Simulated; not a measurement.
## LuPt₃: reading a single point

```
Lu Pt
1.0
     4.17697    0.00000    0.00000
     0.00000    4.17697    0.00000
     0.00000    0.00000    4.17697
Lu Pt
1 3
Direct
  0.00000 0.00000 0.00000
  0.00000 0.50000 0.50000
  0.50000 0.00000 0.50000
  0.50000 0.50000 0.00000
```

Method: r2SCAN, no spin polarisation; PAW, plane waves to 500 eV, 8×8×8 Γ-centred mesh, fermi-dirac occupations (width 0.1 eV), atoms fixed.

What do density and ELF say about some of the short contacts?

Lu–Pt at 2.95 Å: least valence density 0.21 e/Å³ and ELF 0.10 there. Pt–Pt at 2.95 Å: least valence density 0.29 e/Å³ and ELF 0.30 there. Both are smooth PAW fields, read partly inside the augmentation spheres.

Which element gives electrons and which takes them?

Bader charges in e: Lu +1.81, Pt -0.60. In the mean Lu gives up most and Pt takes most.

Is it stable against the elements?

-1.04 eV an atom against the elements' usual phases (free molecules for gases, crystals otherwise, with no correction for O₂ or N₂), so it is bound against them; other compounds may still compete. Relaxing would lower it.

Is there a gap?

It is a metal, with about 3.1 states/eV a cell as the mean within 0.25 eV of the Fermi level, mostly Pt d (75 %).

Origin: a known structure type with other elements, at an estimated volume, so it need not be a known compound.

Cost: 60 s on 1 thread of Arm Neoverse V1, on a shared host, peak memory 0.67 GiB (start from a saved density). The time holds forces, stress, Bader, DOS, bands, ELF.
